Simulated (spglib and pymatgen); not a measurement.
# Zn(GaS₂)₂ in I-4

Space group I-4 (No. 82); a = b = 5.309 Å, c = 10.415 Å, α = β = γ = 90.00°

```json
[
 {"atom": "Zn", "site": "2d", "symmetry": "-4..", "x": "0.5000", "y": "0.0000", "z": "0.2500"},
 {"atom": "Ga", "site": "2a", "symmetry": "-4..", "x": "0.0000", "y": "0.0000", "z": "0.0000"},
 {"atom": "Ga", "site": "2c", "symmetry": "-4..", "x": "0.0000", "y": "0.5000", "z": "0.2500"},
 {"atom": "S", "site": "8g", "symmetry": "1", "x": "0.2506", "y": "0.2591", "z": "0.1199"}
]
```

Problem. Expand the sites to the full conventional cell.

Solution. 14 atoms, in fractional coordinates:

```tsv
atom	x	y	z
Zn	0.0000	0.5000	0.7500
Zn	0.5000	0.0000	0.2500
Ga	0.0000	0.0000	0.0000
Ga	0.5000	0.5000	0.5000
Ga	0.0000	0.5000	0.2500
Ga	0.5000	0.0000	0.7500
S	0.2409	0.7506	0.3801
S	0.2494	0.2409	0.6199
S	0.2506	0.2591	0.1199
S	0.2591	0.7494	0.8801
S	0.7409	0.2506	0.8801
S	0.7494	0.7409	0.1199
S	0.7506	0.7591	0.6199
S	0.7591	0.2494	0.3801
```

Coordinates from mp-5350 of the Materials Project (computed, not measured). Worked out with spglib and pymatgen to 0.01 Å.
